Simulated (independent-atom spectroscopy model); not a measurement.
## X-ray reflectivity of Sc / MgO

Model calculation of the specular X-ray reflectivity by Parratt recursion with Névot-Croce roughness and Henke factors; no beam divergence or background; θ is the grazing angle of incidence, not 2θ. Photon energy 8047.8 eV; layers from the top.

| layer | density (g/cm³) | thickness (nm) | roughness of its top (nm) |
| --- | --- | --- | --- |
| Sc | 2.58 | 2.19 | 0.59 |
| MgO | 3.58 | substrate | 0.65 |

| θ (°) | log₁₀ R |
| --- | --- |
| 0.1 | -0.01 |
| 0.15 | -0.02 |
| 0.2 | -0.03 |
| 0.25 | -0.05 |
| 0.3 | -0.82 |
| 0.35 | -1.40 |
| 0.4 | -1.80 |
| 0.45 | -2.14 |
| 0.5 | -2.43 |
| 0.55 | -2.71 |
| 0.6 | -2.97 |
| 0.65 | -3.22 |
| 0.7 | -3.46 |
| 0.75 | -3.70 |
| 0.8 | -3.93 |
| 0.85 | -4.13 |
| 0.9 | -4.32 |
| 0.95 | -4.47 |
| 1 | -4.58 |
| 1.05 | -4.65 |
| 1.1 | -4.70 |
| 1.15 | -4.74 |
| 1.2 | -4.78 |
| 1.25 | -4.81 |
| 1.3 | -4.85 |
| 1.35 | -4.89 |
| 1.4 | -4.94 |
| 1.45 | -4.99 |
| 1.5 | -5.05 |
| 1.55 | -5.12 |
| 1.6 | -5.19 |
| 1.65 | -5.26 |
| 1.7 | -5.34 |
| 1.75 | -5.43 |
| 1.8 | -5.52 |
| 1.85 | -5.62 |
| 1.9 | -5.72 |
| 1.95 | -5.82 |
| 2 | -5.93 |
| 2.05 | -6.04 |
| 2.1 | -6.16 |
| 2.15 | -6.28 |
| 2.2 | -6.41 |
| 2.25 | -6.54 |
| 2.3 | -6.68 |
| 2.35 | -6.82 |
| 2.4 | -6.96 |
| 2.45 | -7.11 |
| 2.5 | -7.26 |
| 2.55 | -7.41 |

The reflectivity stays below one half from 0.3° on. Away from its ends the grid shows no minima deeper than 0.02 in log₁₀ R, and log₁₀ R is -7.4 at 2.55°.
